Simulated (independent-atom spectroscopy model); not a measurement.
X-ray reflectivity of Ag / IrO₂ / SrTiO₃

Simulated: specular X-ray reflectivity by Parratt recursion with Névot-Croce roughness and Henke factors; no beam divergence or background; θ is the grazing angle of incidence, not 2θ. Photon energy 8047.8 eV; layers from the top.

```
 layer  density (g/cm³)  thickness (nm)  roughness of its top (nm)
    Ag             9.18            3.17                       0.76
  IrO₂            11.23            31.8                        0.2
SrTiO₃             5.12       substrate                       0.68
```

(θ (°), log₁₀ R): (0.080, -0.02), (0.110, -0.02), (0.140, -0.03), (0.170, -0.04), (0.200, -0.04), (0.230, -0.05), (0.260, -0.06), (0.290, -0.07), (0.320, -0.09), (0.350, -0.11), (0.380, -0.15), (0.410, -0.22), (0.440, -0.50), (0.470, -0.77), (0.500, -1.30), (0.530, -1.21), (0.560, -1.62), (0.590, -1.84), (0.620, -1.66), (0.650, -2.17), (0.680, -2.35), (0.710, -2.04), (0.740, -2.39), (0.770, -2.99), (0.800, -2.44), (0.830, -2.49), (0.860, -3.20), (0.890, -3.01), (0.920, -2.68), (0.950, -2.96), (0.980, -3.69), (1.010, -3.10), (1.040, -2.95), (1.070, -3.34), (1.100, -3.85), (1.130, -3.28), (1.160, -3.22), (1.190, -3.64), (1.220, -4.01), (1.250, -3.51)

The reflectivity stays below one half from 0.44° on. Away from its ends the grid shows 8 minima deeper than 0.02 in log₁₀ R, and log₁₀ R is -3.5 at 1.25°.
